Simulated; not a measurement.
## Ti: Zr on the Ti sites

The calculation used DFT PBEsol, scalar-relativistic, plane waves, PAW. Settings: 420 eV cutoff, 14×10×8 k-mesh, Gaussian smearing of 0.10 eV, no spin polarisation.

Reference structure (relaxed):

```yaml
crystal:
  lattice:
    - [1.45022, 2.51185, 0.00000]
    - [0.00000, 0.00000, 4.59099]
    - [4.35065, -2.51185, 0.00000]
  atoms:
    - { symbol: Ti, position: [0.50000, 0.25000, 0.83333] }
    - { symbol: Ti, position: [0.00000, 0.25000, 0.33333] }
    - { symbol: Ti, position: [0.50000, 0.75000, 0.16667] }
    - { symbol: Ti, position: [0.00000, 0.75000, 0.66667] }
```

Zr takes some of the 4 Ti sites (atoms counted from 1 in the order above); cell and atoms are relaxed within the symmetry of each ordered start. The mixing energy is per mixed site over the two end members in this structure and cell, which needn't be the stable phases, so a gain doesn't show that the mixture is stable. These are small ordered cells, not random alloys.

| x(Zr) | sites with Zr | ΔH_mix (meV/site) | V (Å³/atom) | excess V (%) | space group |
| --- | --- | --- | --- | --- | --- |
| 0.000 | none | 0.0 | 16.72 | 0.00 | P6_3/mmc (194) |
| 0.250 | 3 | 50.1 | 18.20 | 0.22 | Pmm2 (25) |
| 0.500 | 1 3 | ? | ? | ? | ? |
| 0.500 | 1 2 | ? | ? | ? | ? |
| 0.750 | 1 2 4 | 44.4 | 21.06 | 0.13 | Pmm2 (25) |
| 1.000 | all | 0.0 | 22.47 | 0.00 | P6_3/mmc (194) |

Problem. Fill in the row with Zr on sites 1 3.

Solution. ΔH_mix 33.9 meV/site; V 19.60 Å³/atom; excess V 0.01 %; space group Pmma (51).

Problem. Fill in the row with Zr on sites 1 2.

Solution. ΔH_mix 76.1 meV/site; V 19.68 Å³/atom; excess V 0.44 %; space group P-6m2 (187).

Cost: 6 runs of about 16 core-minutes in all, on Arm Neoverse V2 (shared hosts).